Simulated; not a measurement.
MnPd (L1₀ or tetragonal B2, P4/mmm) under volume change, plane-wave PAW PBE, shape and atoms relaxed at each volume.

```json
[
 {"V (Å³/atom)": "13.299", "E − E(relaxed) (meV/atom)": "___", "P (GPa)": "___"},
 {"V (Å³/atom)": "13.737", "E − E(relaxed) (meV/atom)": "25.7", "P (GPa)": "9.99"},
 {"V (Å³/atom)": "14.175", "E − E(relaxed) (meV/atom)": "6.0", "P (GPa)": "4.55"},
 {"V (Å³/atom)": "14.614", "E − E(relaxed) (meV/atom)": "0.0", "P (GPa)": "0.00"},
 {"V (Å³/atom)": "15.052", "E − E(relaxed) (meV/atom)": "___", "P (GPa)": "___"},
 {"V (Å³/atom)": "15.491", "E − E(relaxed) (meV/atom)": "20.1", "P (GPa)": "-6.93"},
 {"V (Å³/atom)": "15.929", "E − E(relaxed) (meV/atom)": "42.8", "P (GPa)": "-9.57"}
]
```

Question: Complete the blanks.

Answer: 
- 15.052, E − E(relaxed) (meV/atom): 5.3
- 15.052, P (GPa): -3.77
- 13.299, E − E(relaxed) (meV/atom): 61.7
- 13.299, P (GPa): 16.50

Question: What does a third-order Birch–Murnaghan fit give for V₀, B₀ and B′?

Answer: V₀ = 14.61 Å³/atom, B₀ = 138 GPa, B′ = 5.0.

The workflow started from an entry of the Crystallography Open Database (COD), which files this formula under 2 space groups. Its standing as an ambient phase is unchecked. The cell was relaxed with PBE under the symmetry of its start, as lowered by the spin order; whether a distortion lowers the energy is not shown. Spin order of the final state: antiferromagnetic, chosen from 5 collinear starts compared on coarse meshes (ties went to the first, and starts can fall back to one state), not a proven ground state.

Potentials: the later of the program's two PAW sets.
